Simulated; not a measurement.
Notes on LiIn2

```
Li In
1.0
     0.00000    3.14694    0.00000
     3.14694    0.00000    0.00000
     1.57347    1.57347   -5.60464
Li In
1 2
Direct
  0.00000 0.00000 0.00000
  0.36500 0.36500 0.27000
  0.63500 0.63500 0.73000
```

Level: PBE, no spin polarisation; 420 eV; 11×11×11 Γ-centred mesh; fermi-dirac occupations (width 0.0164 eV); the program, fixed geometry.

- Contacts: Li–In at 2.69 Å: least valence density 0.11 e/Å³ and ELF 0.06 there. In–In at 3.03 Å: least valence density 0.22 e/Å³ and ELF 0.34 there. Li–Li at 3.15 Å: least valence density 0.09 e/Å³ and ELF 0.07 there. Both are smooth PAW fields, read partly inside the augmentation spheres.
- Formation energy: 0.02 eV an atom against the elements' usual phases (free molecules for gases, crystals otherwise, with no correction for O₂ or N₂), too near zero to call. Relaxing would lower it.
- Charges: Bader charges in e: Li +0.80, In -0.40. In the mean Li gives up most and In takes most.
- Forces: The largest is on In2 (and as large on other atoms): 1.25 eV/Å, components (0.00, 0.00, -1.25). It makes 124° with the line to a nearest neighbour, Li1 at 2.69 Å.
- Electronic structure: It is a metal, with about 1 states/eV a cell as the mean within 0.25 eV of the Fermi level, mostly In p (66 %) and In s (26 %).

Origin: a known structure type with other elements, at an estimated volume, so it need not be a known compound.

The run behind this (3 atoms in its input) took 18 s of wall time on one thread (processor not recorded). The program was a development build.
